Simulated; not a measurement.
## Is this B3As stable against decomposition?

Method: DFT PBE, scalar-relativistic, plane waves, PAW. All cells share a 420 eV cutoff and Γ-centred k meshes spaced at most about 0.3 Å⁻¹ (about 0.25 or finer for metals, 2π included). No spin polarisation.

The zero of energy is the elements' standard structures at the same level; no fitted shifts are applied.

All energies are static (0 K, no zero-point motion). The reference form of As is held partly by dispersion forces, which this level lacks.

The competitors are the elements and 2 reference phases of this chemical system (from databases or known types: B6As, BAs), relaxed at the same level; other known phases may be missing.

The candidate was reached from: random cell.

```cif
data_structure
_symmetry_space_group_name_H-M 'P 1'
_symmetry_Int_Tables_number 1
_cell_length_a 3.8113
_cell_length_b 3.8113
_cell_length_c 3.8113
_cell_angle_alpha 60.000
_cell_angle_beta 60.000
_cell_angle_gamma 60.000
_cell_volume 39.15
loop_
_atom_site_label
_atom_site_type_symbol
_atom_site_fract_x
_atom_site_fract_y
_atom_site_fract_z
_atom_site_occupancy
B1 B 0.25000 0.25000 0.25000 1
B2 B 0.75000 0.75000 0.75000 1
B3 B 0.50000 0.50000 0.50000 1
As1 As 0.00000 0.00000 0.00000 1
```

Question: Is it stable, and against what?

Answer: Not stable. Its formation energy is 1.956 eV/atom. The lowest competing mixture at this composition is this:

```csv
phase,space group,source,share of atoms,ΔE_f (eV/atom)
As,-,element,0.1250,-0.0010
B6As,R-3m (No. 166),Materials Project,0.8750,-0.174
```

The lowest database cell of As (-0.0010) lies slightly below the reference, hence the non-zero entry.

The mixture lies at -0.152 eV/atom, and the candidate lies 2.11 eV/atom above it. The candidate matches no cell in the subsets of the Crystallography Open Database and the Materials Project at hand. A phase this far over the hull is unlikely to be made. It has the BiF3 (D0_3) type.
